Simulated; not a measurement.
BaF2:
```
BaF2
1.0
    4.40258     0.00000     0.00000
   -2.20129     3.81275     0.00000
    0.00000     0.00000     6.00812
Ba F
2 4
Direct
  0.33333   0.66667   0.25000
  0.66667   0.33333   0.75000
  0.00000   0.00000   0.50000
  0.00000   0.00000   0.00000
  0.66667   0.33333   0.25000
  0.33333   0.66667   0.75000
```

Relaxed with r²SCAN. Independent-particle spectrum: no excitons, no local fields, no scissors shift; 0.1 eV broadening; ε₁ of the summed bands alone.

### Question
Tabulate the dielectric function from plane-wave PAW r²SCAN.

### Answer


```tsv
E (eV)	ε₁ xx	ε₂ xx	ε₁ zz	ε₂ zz
0.0	2.41	0.00	2.28	0.00
0.3	2.41	0.00	2.28	0.00
0.6	2.41	0.00	2.29	0.00
0.9	2.42	0.00	2.29	0.00
1.2	2.42	0.00	2.30	0.00
1.5	2.43	0.00	2.30	0.00
1.8	2.44	0.00	2.31	0.00
2.1	2.45	0.00	2.32	0.00
2.4	2.47	0.00	2.33	0.00
2.7	2.48	0.00	2.35	0.00
3.0	2.50	0.00	2.36	0.00
3.3	2.53	0.00	2.38	0.00
3.6	2.55	0.00	2.40	0.00
3.9	2.58	0.00	2.43	0.00
4.2	2.62	0.00	2.46	0.00
4.5	2.66	0.00	2.49	0.00
4.8	2.70	0.00	2.52	0.00
5.1	2.75	0.00	2.56	0.00
5.4	2.81	0.00	2.61	0.00
5.7	2.88	0.00	2.66	0.00
6.0	2.97	0.00	2.73	0.00
6.3	3.07	0.00	2.80	0.00
6.6	3.21	0.00	2.89	0.00
6.9	3.39	0.00	3.01	0.00
7.2	3.72	0.01	3.18	0.02
7.5	4.11	0.49	3.35	0.08
7.8	4.07	0.87	3.65	0.21
8.1	4.11	1.15	3.81	0.45
8.4	4.24	1.45	3.95	0.80
8.7	3.78	2.19	3.77	0.99
9.0	3.58	2.24	4.32	0.99
9.3	3.10	1.80	4.72	2.01
9.6	3.49	2.76	4.16	2.72
9.9	2.60	2.51	3.54	2.97
10.2	2.63	2.40	4.31	3.65
10.5	2.68	2.40	1.61	6.23
10.8	2.33	2.56	-0.27	3.35
11.1	2.36	2.51	0.23	2.09
11.4	2.14	2.44	0.56	1.74
11.7	2.36	2.89	0.77	1.35
12.0	2.07	3.05	1.25	1.24
```

### Question
From ε at 8.3 eV (xx: 4.11 + 1.34i), find n, k, the normal reflectivity and the absorption coefficient.

### Answer
n = 2.05, k = 0.326, R = 13 %, α = 2kE/ħc = 270000 cm⁻¹.

With all bands, ε∞ without local fields is 2.70 (xx = yy), 2.60 (zz). DFPT, with local fields, gives 2.64 (xx = yy), 2.48 (zz).

Space group P6_3/mmc. The workflow started from a Materials Project entry (that database holds measured and hypothetical structures alike); the Crystallography Open Database copy checked does not list it. It is not the phase usual at ambient conditions (space group No. 225). The cell was relaxed with r²SCAN under the symmetry of its start. At this level the phase is dynamically unstable (imaginary phonons). Spin–orbit coupling is left out wherever it is not named.

Potentials: the later of the program's two PAW sets.
